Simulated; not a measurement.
Input:

Input:
```yaml
crystal:
  lattice:
    - [5.4828539869, 0.0, 0.0]
    - [0.0, 5.5712949247, 0.0]
    - [0.0, 0.0, 7.888117694]
  atoms:
    - { symbol: Pd, position: [0.5, 0.0, 0.5] }
    - { symbol: Pd, position: [0.0, 0.0, 0.0] }
    - { symbol: Pd, position: [0.0, 0.5, 0.5] }
    - { symbol: Pd, position: [0.5, 0.5, 0.0] }
    - { symbol: S, position: [0.6047533426, 0.1105571203, 0.0787052537] }
    - { symbol: S, position: [0.3952466574, 0.8894428797, 0.9212947463] }
    - { symbol: S, position: [0.8952466574, 0.8894428797, 0.5787052537] }
    - { symbol: S, position: [0.1047533426, 0.1105571203, 0.4212947463] }
    - { symbol: S, position: [0.1047533426, 0.3894428797, 0.9212947463] }
    - { symbol: S, position: [0.8952466574, 0.6105571203, 0.0787052537] }
    - { symbol: S, position: [0.3952466574, 0.6105571203, 0.4212947463] }
    - { symbol: S, position: [0.6047533426, 0.3894428797, 0.5787052537] }
kpoints:
  mp_grid: { grid: [5, 5, 4] }
  band_path:
    path:
      - [[0.0, 0.0, 0.0], [0.5, 0.0, 0.0], [0.5, 0.5, 0.0], [0.0, 0.5, 0.0], [0.0, 0.0, 0.0], [0.0, 0.0, 0.5], [0.5, 0.0, 0.5], [0.5, 0.5, 0.5], [0.0, 0.5, 0.5], [0.0, 0.0, 0.5]]  # Γ-X-S-Y-Γ-Z-U-R-T-Z
      - [[0.5, 0.0, 0.0], [0.5, 0.0, 0.5]]  # X-U
      - [[0.0, 0.5, 0.0], [0.0, 0.5, 0.5]]  # Y-T
      - [[0.5, 0.5, 0.0], [0.5, 0.5, 0.5]]  # S-R
      - [VBM, CBM]
    npoints: 9
hamiltonian:
  xc: r2scan
  pseudopotentials: { paw: { folder: ./paw }, kind: paw }
scf:
  n_extra_bands: 24
  convergence: { dr2_threshold: 0.0000000001 }
  occupations: { method: fixed }
checkpoint: { write: static.run }
output:
  forces: true
  stress: true
  eigenvalues: true
  cutoff_correction: 700 eV
  dos:
    e_range: [-15.0, 12.0]
    de: 0.05
    nscf_kmesh: { grid: [8, 8, 6] }
    projected: { site_lists: { cell: [Pd, S] } }
```

Output (shortened):

```
Pseudopotential: Pd, paw, valence charge 18
Pseudopotential: S, paw, valence charge 6
Functional definition: r2SCAN
Crystal: 12 atoms, lattice volume = 240.955 Å³
Basis set: ecut = 500 eV, 6155 PW (Γ), exchange–correlation on 160×180×240 points (64 copies of the dense FFT grid, shifted against one another)
Bands: 84, of which v1, the nominal top of the filled ones, is band 60 counted from 1 (59 counted from 0)
Symmetry: 8 space group operations
Space group: Pbca (ITA 61), of the structure as read, at distance tolerance 6.2e-5 Å
k-points: 27 of 100
SCF iter   1: F=—  HF=-35197.232880 eV  |F-HF|=—  |Δ(HF+E_count)|=         —  Δρ=9.59e-2  dr2=2.36e1  dr2_τ=8.39e-1  ethr=3.10e-3  ⟨swp⟩=5.0  Hψ=8508  notcnv=0  defer=546
preconditioner: auto → Resta (q_TF=auto, 2.429 Å⁻¹)
SCF iter   2: F=—  HF=-35194.066443 eV  |F-HF|=—  |Δ(HF+E_count)|=    3.17e0  Δρ=4.03e-2  dr2=2.78e0  dr2_τ=8.46e-1  ethr=3.10e-3  ⟨swp⟩=3.0  Hψ=4537  notcnv=0  defer=545
SCF iter   3: F=—  HF=-35193.677371 eV  |F-HF|=—  |Δ(HF+E_count)|=   3.89e-1  Δρ=1.95e-2  dr2=3.85e-1  dr2_τ=1.47e-2  ethr=2.32e-3  ⟨swp⟩=2.0  Hψ=3215  notcnv=0  defer=544
SCF iter   4: F=—  HF=-35193.695678 eV  |F-HF|=—  |Δ(HF+E_count)|=   1.83e-2  Δρ=2.42e-3  dr2=1.09e-2  dr2_τ=2.25e-3  ethr=3.21e-4  ⟨swp⟩=3.0  Hψ=3504  notcnv=0  defer=592
SCF iter   5: F=—  HF=-35193.698206 eV  |F-HF|=—  |Δ(HF+E_count)|=   2.53e-3  Δρ=6.86e-4  dr2=1.04e-3  dr2_τ=2.77e-5  ethr=9.08e-6  ⟨swp⟩=2.7  Hψ=2950  notcnv=0  defer=594
SCF iter   6: F=—  HF=-35193.698832 eV  |F-HF|=—  |Δ(HF+E_count)|=   6.26e-4  Δρ=1.60e-4  dr2=8.67e-5  dr2_τ=4.29e-6  ethr=8.68e-7  ⟨swp⟩=2.0  Hψ=2962  notcnv=0  defer=594
SCF iter   7: F=—  HF=-35193.698850 eV  |F-HF|=—  |Δ(HF+E_count)|=   1.79e-5  Δρ=2.77e-5  dr2=1.74e-6  dr2_τ=2.73e-7  ethr=7.22e-8  ⟨swp⟩=2.2  Hψ=2688  notcnv=0  defer=442
SCF iter   8: F=—  HF=-35193.698721 eV  |F-HF|=—  |Δ(HF+E_count)|=   1.28e-4  Δρ=5.95e-6  dr2=7.34e-8  dr2_τ=3.53e-9  ethr=1.45e-9  ⟨swp⟩=2.0  Hψ=3436  notcnv=0  defer=440
SCF iter  10: F=-35193.698721 eV  HF=-35193.698721 eV  |F-HF|=8.00e-11  |Δ(HF+E_count)|=   1.18e-9  Δρ=1.96e-7  dr2=9.44e-11  dr2_τ=6.16e-12  ethr=1.00e-12  ⟨swp⟩=18.1  Hψ=16663  notcnv=0
SCF 1 converged in 10 iterations: F = -35193.698721 eV  dr2 = 9.44e-11
NSCF: frozen V_eff on 64 k-points
NSCF: frozen V_eff on 64 k-points
NSCF: frozen V_eff on 64 k-points
NSCF: frozen V_eff on 64 k-points
NSCF: frozen V_eff on 10 k-points
NSCF: frozen V_eff on 8 k-points
NSCF: frozen V_eff on 18 k-points
NSCF: frozen V_eff on 12 k-points
NSCF: frozen V_eff on 24 k-points
NSCF: frozen V_eff on 17 k-points
NSCF: frozen V_eff on 7 k-points
NSCF: frozen V_eff on 17 k-points
NSCF: frozen V_eff on 7 k-points
NSCF: frozen V_eff on 122 k-points
NSCF: frozen V_eff on 100 k-points
SCF converged after 10 iterations
Free energy (F): -35193.698721 eV
Harris-Foulkes:  -35193.698721 eV  (|F-HF|=8.00e-11)
Internal energy: -35193.698721 eV  (E = F + TS)
E sigma→0 (E₀):  -35193.698721 eV
Estimated correction to a cutoff of 700 eV: -0.022997 eV
Fermi energy:    8.748663 eV
--- Per-component energies (eV) ---
  E_band       = -1418.159498
  E_kinetic    = 2639.697912
  E_local      = -13659.104243  (includes V_loc(G=0)·N_el)
  E_nonlocal   = 1756.393457
  E_hartree    = 5547.484718
  E_xc         = -1189.690690
  E_vxc        = -1470.074397  (∫ρ·V_xc dr)
  E_paw        = -20265.784555  (= ΣΔE_a)
  E_vpaw       = -1872.432516  (= ΣTr[D̂ρ^β])
  E_aug_tail   = 0.000609  (compensation charges beyond the density's cutoff)
  E_vtau       = 92.389864  (kinetic-family band-sum trace: ∫τ·v_τ [+ j·A + Jᵃ·Aᵃ] dr)
  E_ewald      = -10020.009463
  E_core_change = -2.686467  (= ΣΔE_core)
  E_smearing   =  0.000000  (= −TS)
  E_closure    =  0.000000  (closes the sum)
  Σ components = -35193.698721   (vs F -35193.698721, Δ=0.00e0)
  [band-id]    e_kinetic+e_local+e_nonlocal+2·e_hartree+e_vxc+e_vpaw+e_augmentation_tail+e_vtau = -1418.159879   (vs E_band -1418.159498, Δ=-3.81e-4)
--- Forces (eV/Å), atoms counted from 1 ---
  atom   1  Pd     0.00000000     0.00000000     0.00000000
  atom   2  Pd     0.00000000     0.00000000     0.00000000
  atom   3  Pd     0.00000000     0.00000000     0.00000000
  atom   4  Pd     0.00000000     0.00000000     0.00000000
  atom   5  S      0.00003806    -0.00014461    -0.00027510
  atom   6  S     -0.00003806     0.00014461     0.00027510
  atom   7  S     -0.00003806     0.00014461    -0.00027510
  atom   8  S      0.00003806    -0.00014461     0.00027510
  atom   9  S      0.00003806     0.00014461     0.00027510
  atom  10  S     -0.00003806    -0.00014461    -0.00027510
  atom  11  S     -0.00003806    -0.00014461     0.00027510
  atom  12  S      0.00003806     0.00014461    -0.00027510
  max |Σ_I F_I| component: 2.43e-17 eV/Å
--- Stress (GPa, compression-positive) ---
        0.001604       0.000000       0.000000
        0.000000       0.002014       0.000000
        0.000000       0.000000      -0.001372
  P = ⅓ Tr σ = 0.0007 GPa (0.007 kbar)
--- Band table (eV; the first three rows and the last of 27) ---
  k-point 0: bands = ["-78.5903", "-78.5903", "-78.5901", "-78.5901", "-43.7848", "-43.7848", "-43.7812", "-43.7812", "-43.7514", "-43.7513", "-43.7475", "-43.7475", "-42.9503", "-42.9501", "-42.9496", "-42.9496", "-8.3655", "-8.1534", "-7.4359", "-7.4220", …
  k-point 1: bands = ["-78.5903", "-78.5903", "-78.5901", "-78.5901", "-43.7848", "-43.7848", "-43.7812", "-43.7812", "-43.7514", "-43.7513", "-43.7475", "-43.7475", "-42.9503", "-42.9502", "-42.9496", "-42.9496", "-8.3360", "-8.1861", "-7.4336", "-7.4237", …
  k-point 2: bands = ["-78.5903", "-78.5903", "-78.5901", "-78.5901", "-43.7848", "-43.7848", "-43.7812", "-43.7812", "-43.7513", "-43.7513", "-43.7475", "-43.7475", "-42.9502", "-42.9502", "-42.9496", "-42.9496", "-8.2627", "-8.2627", "-7.4284", "-7.4284", …
  k-point 26: bands = ["-78.5902", "-78.5902", "-78.5902", "-78.5902", "-43.7833", "-43.7833", "-43.7830", "-43.7830", "-43.7495", "-43.7495", "-43.7491", "-43.7491", "-42.9500", "-42.9500", "-42.9499", "-42.9499", "-7.6563", "-7.6563", "-7.5607", "-7.5607", …
```

Cost: about 9 core-minutes (a rough figure) on shared cores.

The workflow started from a Materials Project entry (that database holds measured and hypothetical structures alike); the Crystallography Open Database files this formula in space group No. 61, but the cells were not matched. Its standing as an ambient phase is unchecked. Symmetry was held in the r²SCAN relaxation; whether a distortion lowers the energy is not shown. The run is not spin-polarised. A crystal of weakly bound layers computed without a dispersion correction: the cell and the soft elastic constants depend strongly on that. Spin–orbit coupling is left out wherever it is not named.

Potentials: the earlier of the program's two PAW sets. The files were generated under PBE; for other functionals the program regenerates the frozen cores, and for LDA and PBEsol the local potential too.

The program is a plane-wave DFT code.
